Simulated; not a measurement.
Te:
```xyz
1
Lattice="3.1496 0.0000 0.0000 0.0000 3.1496 0.0000 0.0000 0.0000 3.1496" Properties=species:S:1:pos:R:3 pbc="T T T"
Te     0.0000     0.0000     0.0000
```

Relaxed with PBEsol. Special points in fractions of this cell's reciprocal vectors: Γ (0.000, 0.000, 0.000); X (0.000, 0.500, 0.000); M (0.500, 0.500, 0.000); R (0.500, 0.500, 0.500).

Q: List the band energies nearest the Fermi level at these points for plane-wave PAW PBEsol.

A: In eV from the Fermi level; about four levels below and three above (degenerate sets whole), none deeper than 8.9 eV; … stands for higher levels left out; points with the same levels are listed once.

```
k                    below            above
-  -----------------------  ---------------
Γ                        –   1.14 1.14 1.14
X                    -6.42   2.62 2.62 8.00
M              -4.74 -4.74  1.76 4.06 11.40
R  -8.28 -3.21 -3.21 -3.21                …
```

Space group Pm-3m (simple cubic). The start of the workflow was typed in or built on a structure type; neither database checked (COD, Materials Project) lists it. It is not the phase usual at ambient conditions (space group No. 152). Symmetry was held in the PBEsol relaxation; whether a distortion lowers the energy is not shown. Scalar-relativistic: spin–orbit coupling is off unless named, which matters more the heavier the elements.

Potentials: the earlier of the program's two PAW sets. The files were generated under PBE; for other functionals the program regenerates the frozen cores, and for LDA and PBEsol the local potential too.
